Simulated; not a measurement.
Crystals of one structure type (bcc (W type)), relaxed and computed with PBEsol (plane waves, PAW).

```tsv
crystal	a (Å)	spin order and moments (μB)
Li	3.434	not spin-polarised
Na	4.171	not spin-polarised
Cr	2.814	moments vanished
Fe	2.786	ferromagnetic; net 2.08 per atom; largest site about 2.1
Nb	3.270	not spin-polarised
Ba	4.877	not spin-polarised
W	___	not spin-polarised
Hg	3.630	not spin-polarised
```

### Question
Fill in the missing entries.

### Answer

- W, a (Å): 3.154

Spin orders computed, not proven ground states: Fe, bcc (W type) ferromagnetic. Not the usual ambient phase: Hg, bcc (W type). Began spin-polarised and lost the moments: Cr, bcc (W type). Gas or liquid at ambient conditions: Hg, bcc (W type). All cells were relaxed under the symmetry of their starts (and spin orders); stability against distortions was not tested throughout. Rows with no word on spin ran without spin polarisation. Scalar-relativistic: spin–orbit coupling is off unless named, which matters more the heavier the elements.

Potentials: the later of the program's two PAW sets.
